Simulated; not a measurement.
IrW (CsCl type), relaxed with PBEsol (plane waves, PAW): a = 3.1216 Å, b = 3.1216 Å, c = 3.1216 Å, α = 90.00°, β = 90.00°, γ = 90.00°.

- ΔH_f (eV/atom): 0.41
- B₀ by P(V) fit (GPa): 328

Q: The same phase is relaxed and computed with PBE in the same code. What are the cell and these values now?

A: a = b = c = 3.153 Å, α = β = γ = 90.00°.

* **ΔH_f (eV/atom)**: 0.39
* **B₀ by P(V) fit (GPa)**: 302

Typed or built starts, not in the databases checked: IrW, CsCl type. This hypothetical phase is unstable against the solid elements with both PBEsol and PBE, as its positive ΔH_f shows. All cells were relaxed under the symmetry of their starts (and spin orders); stability against distortions was not tested throughout. Named crystals with no word on spin ran without spin polarisation. Spin–orbit coupling is left out wherever it is not named.

Potentials: the earlier of the program's two PAW sets. The files were generated under PBE; for other functionals the program regenerates the frozen cores, and for LDA and PBEsol the local potential too.

The program is a plane-wave DFT code.

Formation energies count from the lowest solids of the elements computed at the same level, not from gases.
